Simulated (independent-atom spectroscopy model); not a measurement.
X-ray reflectivity of VO₂ / MgO

Simulated: specular X-ray reflectivity by Parratt recursion with Névot-Croce roughness and Henke factors; no beam divergence or background; θ is the grazing angle of incidence, not 2θ. Photon energy 17479.3 eV; layers from the top.

```tsv
layer	density (g/cm³)	thickness (nm)	roughness of its top (nm)
VO₂	4.51	3	0.11
MgO	3.58	substrate	0.1
```

(θ (°), log₁₀ R): (0.100, -0.01), (0.150, -0.97), (0.200, -1.62), (0.250, -2.02), (0.300, -2.34), (0.350, -2.61), (0.400, -2.87), (0.450, -3.12), (0.500, -3.36), (0.550, -3.60), (0.600, -3.83), (0.650, -4.04), (0.700, -4.19), (0.750, -4.29), (0.800, -4.35), (0.850, -4.39), (0.900, -4.43), (0.950, -4.48), (1.000, -4.55), (1.050, -4.64), (1.100, -4.75), (1.150, -4.87), (1.200, -5.01), (1.250, -5.16), (1.300, -5.30), (1.350, -5.41), (1.400, -5.47), (1.450, -5.50), (1.500, -5.49), (1.550, -5.49), (1.600, -5.50), (1.650, -5.52), (1.700, -5.57), (1.750, -5.64), (1.800, -5.73), (1.850, -5.84), (1.900, -5.96), (1.950, -6.08), (2.000, -6.19), (2.050, -6.26)

The reflectivity stays below one half from 0.15° on. Away from its ends the grid shows no minima deeper than 0.02 in log₁₀ R, and log₁₀ R is -6.3 at 2.05°.
